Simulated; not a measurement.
Question: Monolayer Nb₂OSSe (V2Se2O-type, P4mm in the vacuum cell, 5 atoms) is relaxed with the unnamed program at the PBE level (PAW). What in-plane lattice and thickness result?

Answer: a = 4.059 Å; 3.42 Å between the outermost nuclei.

Electronic character: metallic. Work function: 4.58 eV on the Se side, 5.17 eV on the S side. Step of the vacuum level across the layer: 0.59 eV. Gap with spin–orbit coupling: none.

The layer was typed in or built on a layer type; whether it exists free-standing was not checked. Symmetry was held in the PBE relaxation; its stability against distortions is not shown here. The workflow began spin-polarised and lost its moments. Spin–orbit coupling is left out wherever it is not named.

Potentials: the later of the program's two PAW sets.
